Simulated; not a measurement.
InSbO4 in space group I-4 (No. 82; In on 2d, Sb on 2a, O on 8g), plane-wave PAW r²SCAN. The conduction-band minimum lies at Γ, with 1 equivalent valley. Second derivatives d²E/dk² of the lowest band at one valley (eV·Å²), along Cartesian directions:

```csv
direction,d²E/dk²
[100],14.57
[010],14.57
[001],16.22
[110],14.57
[101],15.40
[011],15.40
```

Question: Find the principal effective masses, the density-of-states mass and the conductivity mass.

Answer: Off-diagonal terms follow from H_xy = H[110] − (H_xx + H_yy)/2, and m*/mₑ = 7.620 eV·Å² over each eigenvalue: 0.47, 0.52, 0.52. One valley's DOS mass (m₁m₂m₃)^(1/3) = 0.50, conductivity mass 3/(Σ 1/mᵢ) = 0.50 mₑ.

Question: What effective density of states Nc follows at 300 K for parabolic valleys?

Answer: Nc = 2.509e19 × 1 × (0.50)^(3/2) ≈ 8.9e18 cm⁻³.

The start of the workflow was typed in or built on a structure type; neither database checked (COD, Materials Project) lists it. Whether it is the stable phase at ambient conditions was not checked. Symmetry was held in the r²SCAN relaxation; whether a distortion lowers the energy is not shown. The volume moved by 22 % from the start of the relaxation. Scalar-relativistic: spin–orbit coupling is off unless named, which matters more the heavier the elements.

Potentials: the earlier of the program's two PAW sets. The files were generated under PBE; for other functionals the program regenerates the frozen cores, and for LDA and PBEsol the local potential too.

Edges and masses are those of Kohn–Sham bands, whose gap is no quasiparticle gap.
